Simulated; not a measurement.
## LaScF2: competing structures

These are results of an electronic-structure code, DFT PBE, scalar-relativistic, plane waves, PAW, not measurements. All cells share a 420 eV cutoff and Γ-centred k meshes spaced at most about 0.3 Å⁻¹ (about 0.25 or finer for metals, 2π included). Spin is collinear in cells that carry moments; the others ran without spin or lost their moments.

The zero of energy is the elements' standard structures at the same level (F₂ as a molecule); no fitted shifts are applied.

All energies are static (0 K, no zero-point motion). Larger cells and other orderings weren't all tried, so the list isn't exhaustive. Another magnetic order may lie lower.

Invented guesses were relaxed alike, and ends that match in structure, energy and magnetic state were merged. ΔE counts from the first row. Coordination counts F atoms around La and Sc (those within 1.25 times the shortest such distance or 1.15 times the sum of covalent radii, 1.27 where that leaves under three; the shortest distance is added where it exceeds 1.18 times the sum of covalent radii). The ends were matched against large subsets of the Crystallography Open Database and the Materials Project, so a missing match doesn't prove that a structure is unreported.

```tsv
#	reached from	type and space group	atoms	Å³/atom	coordination	ΔE (meV/atom)	gap on mesh (eV)	moments	in databases
1	random cell	P4/mmm (No. 123)	4	18.9	La 8, Sc 2	0	0.00	none	no match
2	random cell	P6/mmm (No. 191)	4	25.6	La 2, Sc 2	38	0.00	none	no match
3	BaCuO2 type (P4/mmm)	P4/mmm (No. 123)	4	17.8	La 8, Sc 4	127	0.00	none	no match
4	CaCeN2 type (P4/mmm)	P4/mmm (No. 123)	4	17.4	La 6, Sc 6	307	0.00	none	no match
5	random cell	Fd-3m (No. 227)	8	25.9	La 12 from 3.9 Å, Sc 4	477	0.00	parallel, 1.2 μB	no match
6	CePd2Pt type (P4/mmm)	P4/mmm (No. 123)	4	17.5	La 8, Sc 8 from 2.9 Å	688	0.00	none	no match
```

The lowest: Space group P4/mmm (No. 123), tetragonal, a = 3.398 Å, c = 6.559 Å. La is surrounded by 8 F at 2.68 Å, 4 La at 3.40 Å and 8 Sc at 4.07 Å; Sc is surrounded by 2 F at 2.09 Å, 4 Sc at 3.40 Å, 8 F at 3.99 Å and 8 La at 4.07 Å; F is surrounded by 1 Sc at 2.09 Å, 1 F at 2.37 Å and 4 La at 2.68 Å. Its energy over the elements is −2.31 eV/atom. Whether it is stable depends on the other phases of the system, which aren't compared here. An observed structure of this formula, if there is one, may be missing.

```
CELL_PARAMETERS angstrom
3.39809 0.00000 0.00000
0.00000 3.39809 0.00000
0.00000 0.00000 6.55906
ATOMIC_POSITIONS crystal
La 0.00000 0.00000 0.00000
Sc 0.50000 0.50000 0.50000
F 0.50000 0.50000 0.18092
F 0.50000 0.50000 0.81908
```

The second: Space group P6/mmm (No. 191), hexagonal, a = 3.691 Å, c = 8.694 Å. Around La lie 2 F at 2.34 Å; around Sc lie 2 F at 2.01 Å; around F lie 1 Sc at 2.01 Å and 1 La at 2.34 Å. Counting F atoms around La and Sc, the first has La 8, Sc 2 and the second has La 2, Sc 2. Cells relaxed within their symmetry can be saddle points. Some structure types and database cells were kept out of the candidates from the start, so a known form may be missing.
